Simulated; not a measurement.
According to the unnamed program at the PBEsol level (PAW), PbS in the zinc blende structure (F-43m) relaxes to a = 6.543 Å. S has 4 nearest neighbours from 2.83 Å (tetrahedral); Pb has 4 nearest neighbours from 2.83 Å (tetrahedral). Its formation energy from the elements is -0.28 eV/atom, with no fitted shifts.

It is gapped at this level: 0.63 eV (indirect). The valence maximum lies at W and the conduction minimum at X (3 equivalent valleys). HSE06 on the same cell gives 1.22 eV. Gap from PBEsol with spin–orbit coupling: 0.54 eV. The electron mass is 0.35, 0.35, 1.7 mₑ (principal values). The hole mass is 0.59, 0.59, 0.70 mₑ (principal values).

An equation-of-state fit gives a bulk modulus of 38.9 GPa. The relaxed-ion elastic constants in GPa are C11 = 40.5, C12 = 38.1, C44 = -7.6. Perturbation theory gives ε∞ = 7.42. Letting the ions move raises it to ε0 = 11.8. Born charges are S -2.34, Pb +2.34 e. The phonon dispersion is unstable, down to 34i cm⁻¹. Without the LO–TO term the highest mode at Γ lies at 178 cm⁻¹.

The start of the workflow was typed in or built on a structure type; neither database checked (COD, Materials Project) lists it. It is not the phase usual at ambient conditions (space group No. 225). The PBEsol relaxation kept the symmetry of its start. The references are the lowest solids computed at this level, not always the standard phases. Scalar-relativistic: spin–orbit coupling is off unless named, which matters more the heavier the elements.

Potentials: the earlier of the program's two PAW sets. The files were generated under PBE; for other functionals the program regenerates the frozen cores, and for LDA and PBEsol the local potential too.
